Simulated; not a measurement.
TiPbO₃:
```cif
data_O3PbTi
_chemical_formula_sum 'Ti1 Pb1 O3'
_space_group_name_H-M_alt 'P 1'
_space_group_IT_number 1
_cell_length_a 3.84271
_cell_length_b 3.84271
_cell_length_c 4.48549
_cell_angle_alpha 90.000
_cell_angle_beta 90.000
_cell_angle_gamma 90.000
loop_
_space_group_symop_operation_xyz
  'x, y, z'
loop_
_atom_site_label
_atom_site_type_symbol
_atom_site_fract_x
_atom_site_fract_y
_atom_site_fract_z
_atom_site_occupancy
Ti1 Ti 0.50000 0.50000 0.59188 1
Pb1 Pb 0.00000 0.00000 0.14038 1
O1 O 0.00000 0.50000 0.48894 1
O2 O 0.50000 0.00000 0.48894 1
O3 O 0.50000 0.50000 0.98006 1
```

Relaxed with r²SCAN.

Tabulate the valence density and the electron localisation function along the shortest Ti–O contact (1.74 Å), the unnamed program at the r²SCAN level (PAW).



| distance from Ti (Å) | density (e/Å³) | ELF |
|---|---|---|
| 0.17 | 11.07 | 0.62 |
| 0.26 | 9.90 | 0.67 |
| 0.35 | 8.32 | 0.71 |
| 0.44 | 6.52 | 0.71 |
| 0.52 | 4.74 | 0.66 |
| 0.61 | 3.22 | 0.55 |
| 0.70 | 2.13 | 0.40 |
| 0.78 | 1.51 | 0.29 |
| 0.87 | 1.28 | 0.30 |
| 0.96 | 1.36 | 0.44 |
| 1.04 | 1.66 | 0.63 |
| 1.13 | 2.20 | 0.75 |
| 1.22 | 3.01 | 0.78 |
| 1.31 | 4.11 | 0.74 |
| 1.39 | 5.38 | 0.66 |
| 1.48 | 6.64 | 0.53 |
| 1.57 | 7.70 | 0.39 |

The density is the valence pseudo-density with augmentation charge, so density and ELF within about 1 Å of a nucleus are not all-electron values.

Space group P4mm. Its axis ratio c/a = 1.17 departs by over 6 % from that of the usual cell of this phase: another minimum, or an error of the functional. The cell was relaxed with r²SCAN under the symmetry of its start; phonons on a q-mesh show no instability. No spin polarisation was allowed. Spin–orbit coupling is left out wherever it is not named.

Potentials: the earlier of the program's two PAW sets.
